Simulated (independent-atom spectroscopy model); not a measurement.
## Neutron scattering length density of Ho₂In

Material: Ho₂In, density 9.048 g/cm³ (from a cell in the Crystallography Open Database). Calculated from tabulated bound coherent scattering lengths (real part) and cross sections, with absorption scaled as 1/v; nuclear scattering only. The tabulated length and coherent cross section of Ho come from different measurements. The compound holds a resonant absorber, so the scattering length and the 1/v rule are uncertain.

Wavelength 10 Å.

* Scattering length density: 2.57 × 10⁻⁶ Å⁻²
* Absorption coefficient: 22.0 cm⁻¹
* Incoherent coefficient: 0.0154 cm⁻¹
* N × coherent cross section (no crystal structure): 0.223 cm⁻¹
* 1/e length, absorption and incoherent: 0.454 mm
* X-ray scattering length density at Cu Kα (rₑNΣf₁, Henke): 52.3 × 10⁻⁶ Å⁻²
